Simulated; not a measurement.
# Au: settings compared

Input:

```yaml
crystal:
  lattice:
    - [0.0, 2.052334, 2.052334]
    - [2.052334, 0.0, 2.052334]
    - [2.052334, 2.052334, 0.0]
  atoms:
    - { symbol: Au, position: [0.0, 0.0, 0.0] }
  symmetry: { tolerance: 0.0003 }
kpoints:
  mp_grid: { grid: [7, 7, 7], shift: [0, 0, 0] }
magnetization:
  spin_polarized: false
scf:
  occupations: { method: fermi_dirac }
hamiltonian:
  pseudopotentials: { kind: paw }
  xc: pbe
basis:
  ecutwfc: 420
output:
  forces: true
  stress: true
  eigenvalues: true
```

Launch command:

```bash
dft run input.yaml --threads 1 --pin off --max-ram 2560MiB --backend cpu --events-out ev --progress --plain --runs-dir out
```

Origin of the cell: a database entry, scaled a little.

The smearing width isn't typed, so it takes its default of 0.1 eV.

Output of this run (shortened):

```
SCF iter   1: F=—  HF=-13149.369846 eV  Δρ=1.76e-3  dr2=2.29e-4
SCF iter   2: F=—  HF=-13149.370163 eV  Δρ=1.00e-3  dr2=7.68e-5
SCF iter   3: F=—  HF=-13149.370248 eV  Δρ=1.69e-4  dr2=5.15e-6
SCF iter   4: F=—  HF=-13149.370246 eV  Δρ=6.00e-5  dr2=2.65e-7
SCF iter   5: F=-13149.370246 eV  HF=-13149.370246 eV  Δρ=7.35e-6  dr2=4.82e-9
SCF iter   6: F=-13149.370246 eV  HF=-13149.370246 eV  Δρ=1.20e-6  dr2=1.94e-10
SCF 1 converged in 6 iterations: F = -13149.370246 eV  dr2 = 1.94e-10
SCF converged after 6 iterations
Free energy (F): -13149.370246 eV
Harris-Foulkes:  -13149.370246 eV  (|F-HF|=6.73e-11)
Internal energy: -13149.366472 eV  (E = F + TS)
E sigma→0 (E₀):  -13149.368359 eV
Entropy (-TS):   -0.003774 eV (-3.774 meV/atom)
Fermi energy:    19.905536 eV
--- Per-component energies (eV) ---
  E_band       = -212.893034
  E_kinetic    = 604.912455
  E_local      = -1725.897176  (includes V_loc(G=0)·N_el)
  E_nonlocal   = 74.304712
  E_hartree    = 735.341908
  E_xc         = -228.075024
  E_vxc        = -275.331950  (∫ρ·V_xc dr)
  E_paw        = -9706.752871  (= ΣΔE_a)
  E_vpaw       = -361.567028  (= ΣTr[D̂ρ^β])
  E_aug_tail   = 0.001466  (compensation charges beyond the density's cutoff)
  E_ewald      = -2903.201943
  E_smearing   = -0.003774  (= −TS)
  Σ components = -13149.370246   (vs F -13149.370246, Δ=0.00e0)
--- Forces (eV/Å), atoms counted from 1 ---
  atom   1  Au     0.000000    -0.000000    -0.000000
  max |Σ_I F_I| component: 0.0 eV/Å
--- Stress (GPa, compression-positive) ---
        5.755128       0.000000      -0.000000
        0.000000       5.755128      -0.000000
        0.000000       0.000000       5.755128
  P = ⅓ Tr σ = 5.7551 GPa (57.551 kbar)
```

The same input was run again with these changes:

1. `hamiltonian.xc` pbe → revpbe; `kpoints.mp_grid.shift` [0, 0, 0] → [0.5, 0.5, 0.5]; `scf.occupations.method` fermi_dirac → tetrahedron
2. `scf.mixing.algorithm` default → broyden; `scf.mixing.beta` default → 0.3
3. `scf.n_extra_bands` default → 1; `kpoints.mp_grid.shift` [0, 0, 0] → [0.5, 0.5, 0.5]
4. `magnetization` { spin_polarized: false } → { spin_polarized: true, spin_orbit: true }; `hamiltonian.pseudopotentials` { kind: paw } → { kind: nc }; `scf.max_iter` default → 100; typed moments: none

```csv
run,end,SCF iterations,P (GPa),max force component (eV/Å),moment (μB),ΔE(σ→0) (meV/atom)
base,converged,6,5.76,0.000,–,0
1,converged,5,8.73,0.000,–,–
2,converged,5,5.75,0.000,–,0.00
3,converged,6,6.24,0.000,–,53.82
4,input refused,0,–,–,–,–
```

Energies are compared only where functional, datasets, charge and starting cell are the same.

Caveats of the base run: no moments, though an odd count or open d shells may carry them; no spin-orbit coupling, though heavy elements are present; the k mesh is coarse if the cell is a metal.

Run 1: forces and stress under tetrahedra may miss the slope of the energy; forces of this functional can be a tenth off on datasets made under PBE; the k mesh keeps only part of the crystal's symmetry.
Run 3: the k mesh keeps only part of the crystal's symmetry.

Cost: 4 of the runs behind this took 0.5 to 1 s of wall time each, on one thread of Arm Neoverse V1. The hosts were shared with other jobs. The program was a development build.
